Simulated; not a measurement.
The relaxed structure here is a generated cell of InSb: the first start was made by placing the elements on the sites of a structure type, and the end was not matched to a known phase here, so it may be hypothetical. Known forms of InSb include space group No. 216.

One stationary structure of InSb. Space group P6₃/mmc (No. 194), AFLOW prototype AB_hP8_194_ad_f (B_i, as in TiAs). All values below come from PBE (plane waves to 420 eV, PAW, scalar-relativistic).

Space group P6₃/mmc (No. 194); a = b = 4.2615 Å, c = 14.8587 Å, α = β = 90.00°, γ = 120.00°

```json
[
 {"atom": "In", "site": "4f", "symmetry": "3m.", "x": "0.3333", "y": "0.6667", "z": "0.1242"},
 {"atom": "Sb", "site": "2a", "symmetry": "-3m.", "x": "0.0000", "y": "0.0000", "z": "0.0000"},
 {"atom": "Sb", "site": "2d", "symmetry": "-6m2", "x": "0.6667", "y": "0.3333", "z": "0.2500"}
]
```

```yaml
volume_per_atom: 29.21 Å³
band_gap: no gap (metallic)
Density of states at the Fermi level: about 0.57 states/eV/atom (0.05 eV Fermi–Dirac broadening, 13×13×4 k-mesh)
shortest_distances: In–Sb 3.08 Å
k-mesh: 13×13×4
```

Band energies at high-symmetry points (eV from the Fermi level; labels of this space group; no spin-orbit coupling), from −5 eV up to 3.2 eV:

```
point                                                                                        energies
-----  ----------------------------------------------------------------------------------------------
Γ                      -4.37 -4.27 -0.77 -0.49 0.13 0.13 0.32 0.32 0.37 0.37 0.61 0.61 1.77 2.20 2.47
M      -3.98 -3.95 -3.29 -1.80 -1.45 -1.40 -1.08 -1.04 -1.03 -0.91 0.36 1.29 1.78 2.17 2.55 2.57 3.05
K                -4.87 -4.87 -3.56 -3.01 -3.01 -2.53 -2.53 -2.51 -2.28 -0.18 0.04 0.04 1.03 1.03 1.95
A                             -2.51 -2.51 0.19 0.19 0.19 0.19 0.52 0.52 0.52 0.52 0.97 0.97 2.40 2.40
L                   -4.89 -4.89 -2.84 -2.84 -2.43 -2.43 -1.61 -1.61 -0.23 -0.23 -0.12 -0.12 0.86 0.86
H         -4.79 -4.79 -3.43 -3.43 -3.26 -3.26 -1.66 -1.66 -1.14 -1.14 -1.01 -1.01 2.27 2.27 3.11 3.11
```

No spin polarisation in the result.

The run could not lose the symmetry of its start: the end is stationary, and may be a saddle point rather than a minimum.
